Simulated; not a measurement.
Input file for the unnamed code:

Unnamed-code input:
```yaml
crystal:
  lattice:
    - [1.8091883876, -5.0780887914, 0.0]
    - [1.8091883876, 5.0780887914, 0.0]
    - [0.0, 0.0, 4.7732101876]
  atoms:
    - { symbol: Te, position: [0.636896781, 0.3631032191, 0.25] }
    - { symbol: Ta, position: [0.9227351351, 0.0772648649, 0.25] }
    - { symbol: Te, position: [0.363103219, 0.636896781, 0.75] }
    - { symbol: Ta, position: [0.0772648649, 0.9227351351, 0.75] }
kpoints:
  mp_grid: { grid: [12, 12, 9] }
basis: { xc_grid: 2 }
hamiltonian:
  xc: pbe
  pseudopotentials: { paw: { folder: ./paw }, kind: paw }
scf:
  occupations: { method: gaussian, width: 0.05 }
relax:
  f_tol: 0.01
  max_steps: 60
  cell: { stress_tol: 0.008 }
output: { eigenvalues: true }
```

Output (shortened):

```
Relaxation: its limit of steps is 60 (relax.max_steps)
Pseudopotentials: kind: paw
Pseudopotential: Te, paw, valence charge 16
Pseudopotential: Ta, paw, valence charge 13
Functional definition: PBE
Crystal: 4 atoms, lattice volume = 87.705 Å³
Basis set: ecut = 420 eV, 1669 PW (Γ), exchange–correlation on 80×80×64 points (8 copies of the dense FFT grid, shifted against one another)
Bands: 35, of which v1, the nominal top of the filled ones, is band 29 counted from 1 (28 counted from 0)
Symmetry: 8 space group operations
Space group: Cmcm (ITA 63), of the structure as read, at distance tolerance 4.4e-5 Å
k-points: 215 of 1296
Initial density: superposition of atomic densities (chi_scale 0.1, normalization cell, long waves kept (reshape's long-wave potential 0.00 eV rms))
Initial wavefunctions: pseudopotential atomic-orbital guess
Eigensolver: davidson
Functional: x = pbe(κ = 0.804, μ = 0.2195149727645171), c = pbe(β = 0.06672455060314922)
all-band conjugate gradients solve this SCF's bands
SCF 1 converged in 8 iterations: F = -33826.139272 eV  dr2 = 5.88e-8
relax step   1: F+E_penalty+E_count = -33826.13927247 eV  Δ(F+E_penalty+E_count) = +0.000e0 eV  max|allowed force component| = 6.685e-2 eV/Å  Δτ_max = 0.0000 Å  P = -0.072 GPa  Ω = 87.705 Å³  (8 SCF iters, dr2 threshold 1.00e-7 eV, accepted)
density extrapolation: transplant  |δρ|_rms = 3.506e-2 e/Å³  SAD shift = 2.319e-2 e/Å³
Crystal: 4 atoms, lattice volume = 87.374 Å³
Basis set: ecut = 420 eV, 1677 PW (Γ), exchange–correlation on 80×80×64 points (8 copies of the dense FFT grid, shifted against one another)
Initial density: handed on by an earlier stage of this run
Initial wavefunctions: those handed on with the density
SCF 2 converged in 6 iterations: F = -33826.139049 eV  dr2 = 1.71e-8
relax step   2: F+E_penalty+E_count = -33826.13904898 eV  Δ(F+E_penalty+E_count) = +2.235e-4 eV  max|allowed force component| = 9.920e-2 eV/Å  Δτ_max = 0.0142 Å  P = +0.217 GPa  Ω = 87.374 Å³  energy of the carried Pulay correction = +7.476e-5 eV  (6 SCF …
density extrapolation: transplant  |δρ|_rms = 3.502e-2 e/Å³  SAD shift = 2.237e-2 e/Å³
Crystal: 4 atoms, lattice volume = 87.546 Å³
Basis set: ecut = 420 eV, 1681 PW (Γ), exchange–correlation on 80×80×64 points (8 copies of the dense FFT grid, shifted against one another)
SCF 3 converged in 10 iterations: F = -33826.140887 eV  dr2 = 1.95e-13
relax step   3: F+E_penalty+E_count = -33826.14088686 eV  Δ(F+E_penalty+E_count) = -1.614e-3 eV  max|allowed force component| = 1.360e-2 eV/Å  Δτ_max = 0.0036 Å  P = +0.047 GPa  Ω = 87.546 Å³  energy of the carried Pulay correction = +3.592e-5 eV  (10 SCF iters, accepted)
density extrapolation: transplant  |δρ|_rms = 3.510e-2 e/Å³  SAD shift = 5.461e-3 e/Å³
Crystal: 4 atoms, lattice volume = 87.606 Å³
SCF 4 converged in 6 iterations: F = -33826.140909 eV  dr2 = 1.30e-9
relax step   4: F+E_penalty+E_count = -33826.14090852 eV  Δ(F+E_penalty+E_count) = -2.166e-5 eV  max|allowed force component| = 1.046e-2 eV/Å  Δτ_max = 0.0019 Å  P = -0.054 GPa  Ω = 87.606 Å³  energy of the carried Pulay correction = +2.241e-5 eV  (6 SCF …
density extrapolation: transplant  |δρ|_rms = 3.505e-2 e/Å³  SAD shift = 2.344e-3 e/Å³
Crystal: 4 atoms, lattice volume = 87.562 Å³
SCF 5 converged in 6 iterations: F = -33826.140934 eV  dr2 = 1.90e-10
relax step   5: F+E_penalty+E_count = -33826.14093381 eV  Δ(F+E_penalty+E_count) = -2.529e-5 eV  max|allowed force component| = 3.354e-3 eV/Å  Δτ_max = 0.0008 Å  P = +0.014 GPa  Ω = 87.562 Å³  energy of the carried Pulay correction = +3.233e-5 eV  (6 SCF …
density extrapolation: transplant  |δρ|_rms = 3.508e-2 e/Å³  SAD shift = 6.726e-4 e/Å³
Crystal: 4 atoms, lattice volume = 87.571 Å³
SCF 6 converged in 6 iterations: F = -33826.140934 eV  dr2 = 3.62e-12
relax step   6: F+E_penalty+E_count = -33826.14093351 eV  Δ(F+E_penalty+E_count) = +3.029e-7 eV  max|allowed force component| = 6.908e-4 eV/Å  Δτ_max = 0.0002 Å  P = -0.002 GPa  Ω = 87.571 Å³  energy of the carried Pulay correction = +3.018e-5 eV  (6 SCF …
Crystal: 4 atoms, lattice volume = 87.571 Å³
Initial wavefunctions: pseudopotential atomic-orbital guess (no wavefunctions were taken with the density)
SCF 7 converged in 10 iterations: F = -33826.140907 eV  dr2 = 6.87e-18
relax step   7: F+E_penalty+E_count = -33826.14090720 eV  Δ(F+E_penalty+E_count) = +2.631e-5 eV  max|allowed force component| = 6.921e-4 eV/Å  Δτ_max = 0.0000 Å  P = -0.002 GPa  Ω = 87.571 Å³  stress off target by 3.57e-3 GPa  SCF on the basis re-selected at …
SCF converged after 10 iterations
Stability not checked: this state was not tested for a lower state beside it, because too few of the mixer's solves of this state at the end of the SCF gave a …
Free energy (F): -33826.140907 eV
Harris-Foulkes:  -33826.140907 eV  (|F-HF|=7.28e-12)
Internal energy: -33826.137682 eV  (E = F + TS)
E sigma→0 (E₀):  -33826.139294 eV
Entropy (-TS):   -0.003225 eV (-0.806 meV/atom)
Fermi energy:    16.327621 eV
--- Per-component energies (eV) ---
  E_band       = -626.164083
  E_kinetic    = 1135.540661
  E_local      = -3879.993304  (includes V_loc(G=0)·N_el)
  E_nonlocal   = 111.030879
  E_hartree    = 1841.930798
  E_xc         = -887.634769
  E_vxc        = -671.998270  (∫ρ·V_xc dr)
  E_paw        = -25955.791385  (= ΣΔE_a)
  E_vpaw       = -1004.606013  (= ΣTr[D̂ρ^β])
  E_aug_tail   = 0.000368  (compensation charges beyond the density's cutoff)
  E_ewald      = -6191.220929
  E_smearing   = -0.003225  (= −TS)
  E_closure    = 0.000000  (closes the sum)
  Σ components = -33826.140907   (vs F -33826.140907, Δ=0.00e0)
--- Forces (eV/Å), atoms counted from 1 ---
  atom   1  Te     0.00000000     0.00069211     0.00000000
  atom   2  Ta     0.00000000    -0.00028829     0.00000000
  atom   3  Te     0.00000000    -0.00069211     0.00000000
  atom   4  Ta     0.00000000     0.00028829     0.00000000
  max |Σ_I F_I| component: 0.0 eV/Å
--- Stress (GPa, compression-positive) ---
       -0.001491       0.000000       0.000000
        0.000000      -0.001530       0.000000
        0.000000       0.000000      -0.003568
  P = ⅓ Tr σ = -0.0022 GPa (-0.022 kbar)
  The stress holds the Pulay correction. Without it, at fixed plane waves, as pw.x and ABINIT print it: P = -0.0383 GPa
  The stress includes an estimate of the error left by incomplete SCF convergence (largest component  0.0000 GPa; it does not cover the PAW one-centre terms).
--- Band table (eV; the first three rows and the last of 215) ---
  k-point 0: bands = ["-52.2054", "-52.1538", "-21.7634", "-21.7633", "-21.7597", "-21.7573", "-21.7400", "-21.7393", "-21.7382", "-21.7345", "-21.7295", "-21.7213", "-18.8727", "-18.8498", "-18.7347", "-18.6853", "-18.6477", "-18.3145", "1.8540", "4.0520", …
  k-point 1: bands = ["-52.2038", "-52.1553", "-21.7634", "-21.7633", "-21.7601", "-21.7578", "-21.7397", "-21.7387", "-21.7381", "-21.7345", "-21.7299", "-21.7217", "-18.8764", "-18.8630", "-18.7317", "-18.6618", "-18.6499", "-18.3216", "1.9272", "4.0092", …
  k-point 2: bands = ["-52.1993", "-52.1598", "-21.7632", "-21.7632", "-21.7611", "-21.7591", "-21.7389", "-21.7377", "-21.7372", "-21.7343", "-21.7308", "-21.7229", "-18.8867", "-18.8861", "-18.7232", "-18.6566", "-18.6085", "-18.3429", "2.1388", "3.8706", …
  k-point 214: bands = ["-52.1840", "-52.1751", "-21.7635", "-21.7629", "-21.7610", "-21.7601", "-21.7381", "-21.7380", "-21.7368", "-21.7367", "-21.7300", "-21.7291", "-18.9198", "-18.9134", "-18.6986", "-18.6830", "-18.4713", "-18.4150", "3.4648", "3.4658", …
  band table: 35 of 35 bands, residual norms ≤ 1.0e-3 eV
--- Relaxed structure (6 steps of the walk, 5 accepted, 1 SCFs on fresh bases) ---
  F+E_penalty+E_count = -33826.14090720 eV   max|allowed force component| = 6.921e-4 eV/Å   (the final SCF, on the basis selected at the relaxed cell)
to start a new deck from the relaxed geometry:
  cell:  # Å, volume = 87.5713 Å³
    - [1.8126112118245443, -5.08708057253479, 0.0]
    - [1.8126112118245443, 5.08708057253479, 0.0]
    - [0.0, 0.0, 4.748524482077068]
  atoms:
    - { symbol: Te, position: [0.6371002434038249, 0.36289975659617496, 0.24999999999999997] }
    - { symbol: Ta, position: [0.9222667561017681, 0.07773324389823172, 0.24999999999999997] }
    - { symbol: Te, position: [0.36289975659617496, 0.6371002434038249, 0.7499999999999999] }
    - { symbol: Ta, position: [0.07773324389823172, 0.9222667561017681, 0.7499999999999999] }
```

Cost: roughly 6 core-minutes on shared cores.

The start of the workflow was typed in or built on a structure type; neither database checked (COD, Materials Project) lists it. Whether it is the stable phase at ambient conditions was not checked. The cell was relaxed with PBE under the symmetry of its start; whether a distortion lowers the energy is not shown. The run is not spin-polarised. Spin–orbit coupling is left out wherever it is not named.

Potentials: the earlier of the program's two PAW sets.

The unnamed code is a plane-wave DFT program.
